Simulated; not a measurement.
A scan (energy against volume; even scaling of the relaxed cell, symmetry kept) gave these values. These are PBEsol (plane waves to 420 eV, PAW, scalar-relativistic) values and carry that method's errors.

| Property | Result |
|---|---|
| Bulk modulus at fixed cell shape B₀ (third-order Birch-Murnaghan fit) | 103 GPa |
| Pressure derivative B₀′ (fit) | 4.8 |
| Equilibrium volume of the fit | 12.80 Å³/atom |

Of these crystals, all scanned alike, which one is it?
(A) SbO₂ (space group C2/c)
(B) Ni₂P (space group P-62m)
(C) MgH₂ (space group Pbcn)
(D) In₂Si₂O₇ (space group C2/m)

A, SbO₂ (space group C2/c). The others have, for the bulk modulus at fixed cell shape: In2Si2O7 163 GPa, MgH2 48.3 GPa, Ni2P 220 GPa

All were relaxed with their symmetry unable to fall. Ni2P is run without spin polarisation. Spin-orbit coupling is left out. This is one of several known forms of SbO2; the measured ambient cells at hand have space group No. 33. This structure of MgH2 comes from the Materials Project and wasn't matched to a measured cell, so whether it has been observed is unchecked; the measured ambient cells at hand have space group No. 136. With the shape held, the modulus is that of even scaling; a crystal free to change shape is softer.

(A scan under strain: stresses follow from slopes of the energy per volume, elastic moduli from its curvatures.)
